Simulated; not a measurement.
A relaxation computed with an electronic-structure code, from input to last step.

```yaml
crystal:
  lattice:
    - [4.44382061, 0.0, 0.0]
    - [0.0, 4.44382061, 0.0]
    - [0.0, 0.0, 4.44382061]
  atoms:
    - { symbol: Mn, position: [0.0, 0.5, 0.5], spin: 4.41 }
    - { symbol: Mn, position: [0.5, 0.0, 0.5], spin: 4.41 }
    - { symbol: Mn, position: [0.5, 0.5, 0.0], spin: 4.41 }
    - { symbol: Pb, position: [0.0, 0.0, 0.0] }
    - { symbol: O, position: [0.5, 0.5, 0.5], spin: 0.29 }
basis:
  ecutwfc: 500
kpoints:
  mp_grid: { grid: [8, 8, 8] }
hamiltonian:
  xc: r2scan
scf:
  occupations: { method: gaussian, width: 0.1 }
output:
  forces: true
  stress: true
  eigenvalues: true
  populations: true
  write_density: true
  write_potential: true
  elf: true
  volumetric_format: npy
magnetization:
  spin_polarized: true
relax:
  adjacent_minimum: "off"
  f_tol: 0.01
  max_steps: 60
  cell: { stress_tol: 0.1 }
```

```bash
dft run input.yaml --threads 1 --pin off --max-ram 2560MiB --backend cpu --events-out ev --progress --plain --runs-dir out
```

Level of theory: DFT r2SCAN, scalar-relativistic, plane waves, PAW.

Of 4 frames 4 are shown, positions in Å and forces in eV/Å; the SCF threshold varies from step to step. Steps run on the plane waves of an earlier cell, with a Pulay correction in the pressure. The basis is chosen afresh for the last frame, the zero of the energies, and at times for earlier ones too; energy and pressure step there, also at an unchanged geometry.

```xyz
5
Lattice="4.4438 0.0000 0.0000 0.0000 4.4438 0.0000 0.0000 0.0000 4.4438" Properties=species:S:1:pos:R:3:forces:R:3 pbc="T T T" step=1 free_energy_over_end_meV_per_atom=16.46 pressure_GPa=-4.53
Mn    0.0000    2.2219    2.2219    0.0000    0.0000    0.0000
Mn    2.2219    0.0000    2.2219    0.0000    0.0000    0.0000
Mn    2.2219    2.2219    0.0000    0.0000    0.0000    0.0000
Pb    0.0000    0.0000    0.0000    0.0000    0.0000    0.0000
O     2.2219    2.2219    2.2219    0.0000    0.0000    0.0000
5
Lattice="4.3574 0.0000 0.0000 0.0000 4.3574 0.0000 0.0000 0.0000 4.3574" Properties=species:S:1:pos:R:3:forces:R:3 pbc="T T T" step=2 free_energy_over_end_meV_per_atom=-0.56 pressure_GPa=-0.29
Mn    0.0000    2.1787    2.1787    0.0000    0.0000    0.0000
Mn    2.1787    0.0000    2.1787    0.0000    0.0000    0.0000
Mn    2.1787    2.1787    0.0000    0.0000    0.0000    0.0000
Pb    0.0000    0.0000    0.0000    0.0000    0.0000    0.0000
O     2.1787    2.1787    2.1787    0.0000    0.0000    0.0000
5
Lattice="4.3517 0.0000 0.0000 0.0000 4.3517 0.0000 0.0000 0.0000 4.3517" Properties=species:S:1:pos:R:3:forces:R:3 pbc="T T T" step=3 free_energy_over_end_meV_per_atom=-0.66 pressure_GPa=0.06
Mn    0.0000    2.1758    2.1758    0.0000    0.0000    0.0000
Mn    2.1758    0.0000    2.1758    0.0000    0.0000    0.0000
Mn    2.1758    2.1758    0.0000    0.0000    0.0000    0.0000
Pb    0.0000    0.0000    0.0000    0.0000    0.0000    0.0000
O     2.1758    2.1758    2.1758    0.0000    0.0000    0.0000
5
Lattice="4.3517 0.0000 0.0000 0.0000 4.3517 0.0000 0.0000 0.0000 4.3517" Properties=species:S:1:pos:R:3:forces:R:3 pbc="T T T" step=4 free_energy_over_end_meV_per_atom=0.00 pressure_GPa=0.04
Mn    0.0000    2.1758    2.1758    0.0000    0.0000    0.0000
Mn    2.1758    0.0000    2.1758    0.0000    0.0000    0.0000
Mn    2.1758    2.1758    0.0000    0.0000    0.0000    0.0000
Pb    0.0000    0.0000    0.0000    0.0000    0.0000    0.0000
O     2.1758    2.1758    2.1758    0.0000    0.0000    0.0000
```

The run took 4.2 min on 1 thread of Arm Neoverse V1, on a shared host, peak memory 0.78 GiB.

The state reached may not be the lowest one. Spin-orbit coupling is left out, which matters for the bands of heavy elements. The program reads another magnetic order as possibly lower. Moments started parallel, and an antiferromagnetic order may lie lower.